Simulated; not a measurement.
IrO$_{2}$:
```xyz
3
Lattice="0.0000 2.4771 2.4771 2.4771 0.0000 2.4771 2.4771 2.4771 0.0000" Properties=species:S:1:pos:R:3 pbc="T T T"
Ir     0.0000     0.0000     0.0000
O      1.2386     1.2386     1.2386
O      3.7157     3.7157     3.7157
```

This is the PBE-relaxed structure.

Question: All from plane-wave PAW PBE, unless another level is named. Estimate the electronic character.

Answer: metallic (no gap).

Question: And the density of states at the Fermi level?

Answer: 0.44 states/eV per atom (mean over ±0.08 eV).

Question: Predict the formation energy from the elements (no fitted shifts).

Answer: -0.35 eV/atom.

Space group Fm-3m (fluorite). The cell is a constructed one: a structure type filled with these elements; neither database checked (COD, Materials Project) lists it. It is not the phase usual at ambient conditions (space group No. 136). The cell was relaxed with PBE under the symmetry of its start; its stability against distortions is not shown here. The run is not spin-polarised. With an odd number of electrons in the cell and no spin polarisation, the count alone makes it a metal. The references are the lowest solids computed at this level, not always the standard phases (solids in place of the gases). Scalar-relativistic: spin–orbit coupling is off unless named, which matters more the heavier the elements.

Potentials: the later of the program's two PAW sets.
